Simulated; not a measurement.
GdAg2:
```
GdAg2
1.0
   -1.86858     1.86858     4.66902
    1.86858    -1.86858     4.66902
    1.86858     1.86858    -4.66902
Gd Ag
1 2
Direct
  0.00000   0.00000   0.00000
  0.32695   0.32695   0.00000
  0.67305   0.67305   0.00000
```
The run started spin-polarised and ended ferromagnetic.

Relaxed with r²SCAN. Special points in fractions of this cell's reciprocal vectors: Γ (0.000, 0.000, 0.000); X (0.000, 0.000, 0.500); P (0.250, 0.250, 0.250); N (0.000, 0.500, 0.000); M (0.500, 0.500, -0.500); S (0.290, 0.710, -0.290); S0 (-0.290, 0.290, 0.290); R (-0.080, 0.080, 0.500); G (0.500, 0.500, -0.080).

**Question.** List the band energies nearest the Fermi level at these points for plane-wave PAW r²SCAN.

**Answer.** In eV from the Fermi level; about four levels below and three above (degenerate sets whole), none deeper than 8.9 eV; points with the same levels are listed once.

```
k                      below                above
---  -----------------------  -------------------
Γ ↑  -4.82 -4.82 -4.22 -1.42       0.26 1.53 1.53
X ↑  -4.55 -2.62 -1.64 -0.24       1.33 1.53 2.21
P ↑  -4.55 -2.61 -1.13 -1.13       0.83 2.90 2.90
N ↑  -4.24 -3.30 -2.31 -0.01       0.91 1.35 1.98
M ↑  -4.77 -4.64 -4.42 -3.78  0.33 2.69 3.09 3.09
S ↑  -4.28 -2.74 -2.15 -1.49       1.10 1.82 1.93
R ↑  -4.52 -2.56 -2.04 -0.11       1.32 1.61 2.83
Γ ↓  -4.91 -4.91 -4.33 -0.78  0.93 1.31 1.31 1.31
X ↓  -4.58 -4.55 -2.29 -1.18       0.07 0.83 1.28
P ↓  -4.56 -2.29 -0.69 -0.69       0.66 1.29 1.29
N ↓  -4.64 -4.31 -2.99 -2.10       0.75 0.81 1.28
M ↓  -4.71 -4.42 -4.20 -3.67       1.26 1.28 1.28
S ↓  -4.37 -2.50 -1.85 -1.03       1.27 1.28 1.34
R ↓  -4.62 -4.53 -2.22 -1.66       0.22 1.06 1.28
```

Space group I4/mmm (MoSi2 or CaC2 type). The workflow started from a Materials Project entry (that database holds measured and hypothetical structures alike); the Crystallography Open Database files this formula in space group No. 139, but the cells were not matched. Whether it is the stable phase at ambient conditions was not checked. The r²SCAN relaxation kept the symmetry of its start; whether a distortion lowers the energy is not shown. The final state is ferromagnetic, the only order run, not a proven ground state. The 4f shell of Gd is half filled, with seven electrons of one spin, so this spin state leaves no choice of which 4f orbitals are filled. No Hubbard U is applied. Spin–orbit coupling is left out wherever it is not named.

Potentials: the later of the program's two PAW sets.
